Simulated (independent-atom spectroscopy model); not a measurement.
## SmCoAsF: electron backscattering and penetration

Material: SmCoAsF, density 7.804 g/cm³ (from a cell in the Crystallography Open Database). Simulated by single-scattering Monte Carlo in a thick homogeneous target (6000 tracks per energy, so values carry statistical noise): Dirac partial-wave elastic cross sections of free atoms and continuous slowing down by the Joy-Luo formula, without straggling or secondary electrons. Tracks are followed down to 3 % of the beam energy or 100 eV, whichever is larger.

Beam tilt 0° from the normal.

```
beam (keV)  backscatter coefficient  mean exit energy / beam energy  depth holding 99 % of tracks (nm)  median deposition depth (nm)  radius holding 90 % of exits (nm)
         2                     0.35                            0.70                                 38                            11                                 17
         7                     0.35                            0.72                                230                            70                                120
        15                     0.36                            0.72                                770                           230                                410
```

Run: 0.78 s of CPU time on 1 thread of Intel(R) Xeon(R) Processor @ 2.60GHz (shared host), peak memory 0.87 GiB.
